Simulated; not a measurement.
Is this Al3CoNi2 stable against decomposition?

Computed with DFT PBE, scalar-relativistic, plane waves, PAW. All cells share a 420 eV cutoff and Γ-centred k meshes spaced at most about 0.3 Å⁻¹ (about 0.25 or finer for metals, 2π included). Spin is collinear in cells that carry moments; the others ran without spin or lost their moments.

The zero of energy is the elements' standard structures at the same level; no fitted shifts are applied.

All energies are static (0 K, no zero-point motion). For metals, differences of a few meV/atom aren't resolved. Another magnetic order may lie lower.

The competitors are the elements and 19 reference phases of this chemical system (from databases or known types, among them Al2CoNi, Al2Ni3, Al3Co, Al3Ni, Al3Ni2, Al3Ni5, Al4Ni3, Al5Co2), relaxed at the same level; some compounds that the Crystallography Open Database lists (Al13Co4) aren't among them, so the margin is a lower bound.

The candidate was reached from: Ni/Co ordered on a cell of AlNi.

```cif
data_structure
_symmetry_space_group_name_H-M 'P-3m1'
_symmetry_Int_Tables_number 164
_cell_length_a 4.0770
_cell_length_b 4.0770
_cell_length_c 4.9918
_cell_angle_alpha 90.000
_cell_angle_beta 90.000
_cell_angle_gamma 120.000
_cell_volume 71.86
loop_
_atom_site_label
_atom_site_type_symbol
_atom_site_symmetry_multiplicity
_atom_site_Wyckoff_symbol
_atom_site_fract_x
_atom_site_fract_y
_atom_site_fract_z
_atom_site_occupancy
Al1 Al 1 a 0.00000 0.00000 0.00000 1
Al2 Al 2 d 0.33333 0.66667 0.66530 1
Ni1 Ni 2 d 0.33333 0.66667 0.17091 1
Co1 Co 1 b 0.00000 0.00000 0.50000 1
```

The lowest competing mixture at this composition:

```csv
phase,space group,source,share of atoms,ΔE_f (eV/atom)
AlCo,Pm-3m (No. 221),Materials Project,0.3333,-0.592
AlNi,P4/mmm (No. 123),Materials Project,0.6667,-0.653
```

Question: What are the hull's energy here, the candidate's formation energy and its margin?

Answer: The hull lies at -0.633 eV/atom, the weighted sum of the last column. The candidate has -0.608 eV/atom, which is at least 25 meV/atom above it (24 meV/atom from unrounded values). The candidate matches no cell in the subsets of the Crystallography Open Database and the Materials Project at hand. Checks: no imaginary mode on a 2×2×2 q mesh. It carries parallel moments up to 0.4 μB.
